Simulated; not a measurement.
Monolayer Nb₂OTe₂ (V2Se2O-type, P4/mmm in the vacuum cell, 5 atoms) is relaxed with PBE in a plane-wave PAW code. What in-plane lattice and thickness result?

a = 4.166 Å; 4.10 Å between the outermost nuclei.

Electronic character: metallic. Work function: 4.41 eV. Gap with spin–orbit coupling: none. Highest zone-centre frequency: 517 cm^-1. Dynamical stability at Γ: unstable, down to 80i cm⁻¹.

The layer was typed in or built on a layer type; whether it exists free-standing was not checked. Symmetry was held in the PBE relaxation. The workflow began spin-polarised and lost its moments. As this level gives no gap, phonon frequencies hold no LO–TO term and depend on the k-mesh and smearing (Fermi–Dirac, 0.1 eV here). Spin–orbit coupling is left out wherever it is not named.

Potentials: the later of the program's two PAW sets.
